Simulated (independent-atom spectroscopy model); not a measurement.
# Simulated characterisation of BaCoO₃

Density 6.187 g/cm³ (from a cell in the Crystallography Open Database); formula mass 244 g/mol; mass fractions Ba 56.2 %, Co 24.1 %, O 19.6 %.

**Neutron scattering length density.** Calculated from tabulated bound coherent scattering lengths (real part) and cross sections, with absorption scaled as 1/v; nuclear scattering only.

Wavelength 1.54 Å.

| Quantity | Value |
| --- | --- |
| Scattering length density | 3.81 × 10⁻⁶ Å⁻² |
| Critical q | 0.0138 Å⁻¹ |
| Absorption coefficient | 0.500 cm⁻¹ |
| Incoherent coefficient | 0.0755 cm⁻¹ |
| N × coherent cross section (no crystal structure) | 0.255 cm⁻¹ |
| 1/e length, absorption and incoherent | 17.4 mm |
| X-ray scattering length density at Cu Kα (rₑNΣf₁, Henke) | 44.6 × 10⁻⁶ Å⁻² |

**Ion backscattering.** Calculated for a thin film: kinematic factor at the mean atomic weight, Rutherford cross section in the laboratory frame with L'Ecuyer screening, area = atoms × cross section. Energy loss, isotope splitting and nuclear resonances are left out, resolution is ideal, and atoms about as light as the ion give no peak.

Conditions: 3 MeV ⁷Li ions, scattering angle 150°.

```
energy (keV)  assignment  relative intensity  kinematic factor  cross section (b/sr)
         515           O                 4.3            0.1716                0.0653
        1920          Co                22.9            0.6398                  1.05
        2479          Ba               100.0            0.8263                  4.60
```
